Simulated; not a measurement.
CdH6N2Cl2 in or very close to space group C2/m (No. 12; Pearson symbol mS22; the cells at 10.903 and 11.982 Å³/atom are identified as its subgroup C2) at seven volumes, the unnamed program at the r²SCAN+D4 level (PAW), shape and atoms relaxed at each. One row is withheld.

```json
[
 {"V (Å³/atom)": "10.903", "P (GPa)": "2.99", "gap on the k-mesh (eV)": "4.34"},
 {"V (Å³/atom)": "11.263", "P (GPa)": "1.75", "gap on the k-mesh (eV)": "4.29"},
 {"V (Å³/atom)": "11.622", "P (GPa)": "0.76", "gap on the k-mesh (eV)": "4.25"},
 {"V (Å³/atom)": "11.982", "P (GPa)": "-0.01", "gap on the k-mesh (eV)": "4.22"},
 {"V (Å³/atom)": "12.341", "P (GPa)": "-0.61", "gap on the k-mesh (eV)": "4.19"},
 {"V (Å³/atom)": "12.700", "P (GPa)": "?", "gap on the k-mesh (eV)": "?"},
 {"V (Å³/atom)": "13.060", "P (GPa)": "-1.36", "gap on the k-mesh (eV)": "4.17"}
]
```

Fit the shown pressures and predict the withheld one.

Third-order Birch–Murnaghan: P = (3/2)B₀(x^(7/2) − x^(5/2))[1 + (3/4)(B′ − 4)(x − 1)] with x = (V₀/V)^(2/3). Least squares on the six rows gives V₀ = 11.977 Å³/atom, B₀ = 22.34 GPa, B′ = 7.79. At V = 12.700, x = 0.9617 and P = -1.04 GPa. The run itself gave -1.06 GPa.

Do the same for the gap.

A parabola in y = ln(V/V₀) gives E_g = 4.22 + (-0.9)y + (4)y² eV; at y = 0.0586 that is 4.18 eV. The run gave 4.18 eV.

The first step of the workflow began from a Materials Project structure, measured or hypothetical; the Crystallography Open Database copy checked does not list it. Its standing as an ambient phase is unchecked. Symmetry was held in the r²SCAN+D4 relaxation; its stability against distortions is not shown here. Scalar-relativistic: spin–orbit coupling is off unless named, which matters more the heavier the elements.

Potentials: the later of the program's two PAW sets.
